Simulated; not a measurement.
Here is the system:

BaAl4:
```
CELL_PARAMETERS angstrom
     -2.28442     2.28442     5.66606
      2.28442    -2.28442     5.66606
      2.28442     2.28442    -5.66606
ATOMIC_POSITIONS crystal
  Ba 0.00000 0.00000 0.00000
  Al 0.25000 0.75000 0.50000
  Al 0.75000 0.25000 0.50000
  Al 0.38112 0.38112 0.00000
  Al 0.61888 0.61888 0.00000
```

This is the PBE-relaxed structure.

Q: All from DFT-PBE with PAW potentials, unless another level is named. Give the formation energy from the elements (no fitted shifts).

A: -0.25 eV/atom.

Q: Predict the density of states at the Fermi level.

A: 0.23 states/eV per atom (mean over ±0.08 eV).

Space group I4/mmm. The first step of the workflow began from a Materials Project structure, measured or hypothetical; the Crystallography Open Database copy checked does not list it. Its standing as an ambient phase is unchecked. Symmetry was held in the PBE relaxation; whether a distortion lowers the energy is not shown. The references are the lowest solids computed at this level, not always the standard phases. Scalar-relativistic: spin–orbit coupling is off unless named, which matters more the heavier the elements.

Potentials: the later of the program's two PAW sets.
